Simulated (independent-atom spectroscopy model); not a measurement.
## X-ray reflectivity of MoS₂ / GaN

Model calculation of the specular X-ray reflectivity by Parratt recursion with Névot-Croce roughness and Henke factors; no beam divergence or background; θ is the grazing angle of incidence, not 2θ. Photon energy 10000 eV; layers from the top.

```csv
layer,density (g/cm³),thickness (nm),roughness of its top (nm)
MoS₂,4.69,9.35,0.3
GaN,6.15,substrate,0.94
```

```
θ (°)  log₁₀ R
  0.1    -0.01
 0.15    -0.02
  0.2    -0.04
 0.25    -0.10
  0.3    -1.54
 0.35    -1.65
  0.4    -1.78
 0.45    -2.00
  0.5    -2.29
 0.55    -2.61
  0.6    -2.86
 0.65    -2.98
  0.7    -3.04
 0.75    -3.11
  0.8    -3.23
 0.85    -3.38
  0.9    -3.56
 0.95    -3.70
    1    -3.80
 1.05    -3.86
  1.1    -3.92
 1.15    -4.01
  1.2    -4.11
 1.25    -4.22
  1.3    -4.32
 1.35    -4.40
  1.4    -4.47
 1.45    -4.54
  1.5    -4.61
 1.55    -4.69
  1.6    -4.77
 1.65    -4.85
  1.7    -4.92
 1.75    -5.00
  1.8    -5.06
 1.85    -5.13
  1.9    -5.20
 1.95    -5.27
    2    -5.34
 2.05    -5.41
```

The reflectivity stays below one half from 0.3° on. Away from its ends the grid shows no minima deeper than 0.02 in log₁₀ R, and log₁₀ R is -5.4 at 2.05°.
